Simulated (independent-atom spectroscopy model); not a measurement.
**Microprobe k-ratios of Sr₂YOsO₆**

Material: Sr₂YOsO₆, density 6.418 g/cm³ (from a DFT-relaxed cell). Simulated microprobe data: single-scattering Monte Carlo (8000 tracks, Dirac elastic cross sections, Joy-Luo stopping), k-ratios against notional pure-element standards, absorption on the way out, no fluorescence or Coster-Kronig feeding. H to Be give no line. Absorption of lines under 1 keV comes from tables that are poor there, so their k-ratios are uncertain by tens of per cent; lines near an edge of the matrix are ill-defined too.

Input settings:

```yaml
task: "epma"
elements: ["Sr", "Y", "Os", "O"]
counts: [2, 1, 1, 6]
density: 6.418   # g/cm^3
beam_energy: 15.0   # keV
take_off_angle: 40   # deg
```

Beam 15 keV at normal incidence, take-off angle 40°.

| line | mass share (%) | k-ratio | k / mass fraction | escaping fraction | mean depth (nm) |
| --- | --- | --- | --- | --- | --- |
| Sr Lα | 31.8 | 0.295 | 0.93 | 0.77 | 270 |
| Y Lα | 16.2 | 0.154 | 0.95 | 0.80 | 270 |
| Os Mα | 34.6 | 0.307 | 0.89 | 0.80 | 270 |
| O Kα | 17.4 | 0.0580 | 0.33 | 0.17 | 300 |

Run: 0.74 s of CPU time on 1 thread of Intel(R) Xeon(R) Processor @ 2.60GHz (shared host), peak memory 0.87 GiB. The time includes the standards where they had not yet been cached.
